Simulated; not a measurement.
ZrO2 in space group P4_2/nmc (No. 137; Zr on 2a, O on 4d) at seven volumes, PBE in a plane-wave PAW code, shape and atoms relaxed at each. One row is withheld.

| V (Å³/atom) | P (GPa) | gap on the k-mesh (eV) |
|---|---|---|
| 10.505 | 19.49 | 4.02 |
| 10.852 | 11.65 | 4.07 |
| 11.198 | 5.24 | 4.07 |
| 11.544 | -0.01 | 4.04 |
| 11.891 | -4.18 | 4.02 |
| 12.237 | ? | ? |
| 12.583 | -9.95 | 4.02 |

Task: Fit the shown pressures and predict the withheld one.

Result: P = (3/2)B₀(x^(7/2) − x^(5/2))[1 + (3/4)(B′ − 4)(x − 1)] with x = (V₀/V)^(2/3). Least squares on the six rows gives V₀ = 11.547 Å³/atom, B₀ = 153 GPa, B′ = 6.38. At V = 12.237, x = 0.9620 and P = -7.37 GPa. The run itself gave -7.46 GPa.

Task: Do the same for the gap.

Result: A parabola in y = ln(V/V₀) gives E_g = 4.05 + (-0.2)y + (-3)y² eV; at y = 0.0580 that is 4.03 eV. The run gave 4.01 eV. The gap hardly changes over these volumes, and the miss is not small beside that change, so the parabola is a poor guide to how the gap varies.

This is a known high-temperature phase of the composition, computed here for static nuclei, without temperature, at the pressures in the table. Symmetry was held in the PBE relaxation; its stability against distortions is not shown here. The run is not spin-polarised. Scalar-relativistic: spin–orbit coupling is off unless named, which matters more the heavier the elements.

Potentials: the later of the program's two PAW sets.
